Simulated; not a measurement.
ZnS:
Space group Fm-3m (No. 225); a = b = c = 4.966 Å, α = β = γ = 90.00°

```json
[
 {"atom": "Zn", "site": "4a", "symmetry": "m-3m", "x": "0.0000", "y": "0.0000", "z": "0.0000"},
 {"atom": "S", "site": "4b", "symmetry": "m-3m", "x": "0.5000", "y": "0.5000", "z": "0.5000"}
]
```
(The calculation used a cell of 2 atoms; values per cell refer to that cell.)

Relaxed with LDA.

Q: Decompose the optical modes at the zone centre into irreducible representations, and say which are infrared and Raman allowed.

A: Point group m-3m: Γ_opt = T1u. Infrared: T1u. Raman: none.

Q: Assign frequencies (DFPT, the unnamed program at the LDA level (PAW)).

A: T1u 122 cm⁻¹.

This is a known high-pressure phase of the composition, computed here at zero pressure and temperature. Symmetry was held in the LDA relaxation; of distortions, only those at the zone centre were tested. As this level gives no gap, phonon frequencies hold no LO–TO term and depend on the k-mesh and smearing (Fermi–Dirac, 0.1 eV here).

Potentials: the earlier of the program's two PAW sets. The files were generated under PBE; for other functionals the program regenerates the frozen cores, and for LDA and PBEsol the local potential too.
